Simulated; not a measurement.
Ba (bcc, W type)

```yaml
crystal:
  lattice:
    - [-2.51060, 2.51060, 2.51060]
    - [2.51060, -2.51060, 2.51060]
    - [2.51060, 2.51060, -2.51060]
  atoms:
    - { symbol: Ba, position: [0.00000, 0.00000, 0.00000] }
```

E(V) scan at fixed shape, V₀ the volume above. Symmetry pins the atoms to their sites.

Calculation: PBE (plane waves to 420 eV, PAW, scalar-relativistic). k mesh 13×13×13 (Γ-centred), Fermi-Dirac smearing 0.05 eV. Energies are smeared free energies. Stress and pressure are positive under compression. Ba was relaxed with its symmetry unable to fall. The relaxation of Ba began in Cmcm and ended in this group. ΔE is measured from the relaxed starting cell. The last digit holds for this mesh only.

```csv
V (Å³/atom),ΔE (meV/atom)
56.968,19.9
58.234,12.4
59.500,6.8
60.766,2.9
62.032,0.7
63.298,0.0
64.564,0.7
65.830,2.6
67.096,5.8
68.362,10.0
69.628,withheld
```

**Question.** Fit a third-order Birch-Murnaghan form (E₀, V₀, B₀, B₀′ free) to the given rows and predict ΔE at V = 69.628.

**Answer.** Least squares on the 10 given rows: ΔE = E₀ + (9V₀B₀/16)·y²·[2 + (B₀′ − 4)y], y = (V₀/V)^(2/3) − 1, with V₀ = 63.299 Å³/atom, B₀ = 8.785 GPa (160.2 GPa = 1 eV/Å³; the term in eV is multiplied by 1000), B₀′ = 2.98, E₀ = 0.00 meV/atom; root-mean-square residual 0.02 meV/atom. At 69.628 the fit gives 15.3 meV/atom; the calculation gives 15.3 meV/atom, the same to the digits shown. For the pressure the fit gives -0.7 GPa against the computed -0.7 GPa.

(A scan under strain: stresses follow from slopes of the energy per volume, elastic moduli from its curvatures.)
